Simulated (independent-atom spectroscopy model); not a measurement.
Model calculation of the angle-resolved photoelectron peak ratio of a uniform film on a substrate, with effective attenuation lengths from TPP-2M inelastic mean free paths (nominal band gaps) corrected for elastic scattering by the single-scattering albedo, Dirac-Hartree-Slater cross sections, magic-angle geometry in the dipole approximation. Angles are from the surface normal. Film Ti (4.07 g/cm³) on SiC (3.21 g/cm³), photon energy 9251.7 eV, peaks Ti 1s (film) and Si 1s (substrate).

Attenuation lengths: 6.64 nm for the film peak in the film, 10.8 nm for the substrate peak in the film and 11.2 nm in the substrate.

**Question.** The model is R = R∞·[1 − exp(−d/(L_f cos θ))]/exp(−d/(L_s cos θ)), with L_f and L_s the lengths of the film and substrate peaks in the film, and R∞ = 3.402 the ratio of the two bulk signals. How thick is the film?

| emission angle (°) | film/substrate ratio |
| --- | --- |
| 0 | 7.65 |
| 10 | 7.81 |
| 20 | 8.36 |
| 30 | 9.43 |
| 40 | 11.4 |
| 45 | 13.0 |
| 50 | 15.4 |
| 55 | 19.1 |

**Answer.** d = 11 nm. At normal emission 1 − exp(−d/L_f) = 0.809 and exp(−d/L_s) = 0.360, which gives R ≈ 7.65.
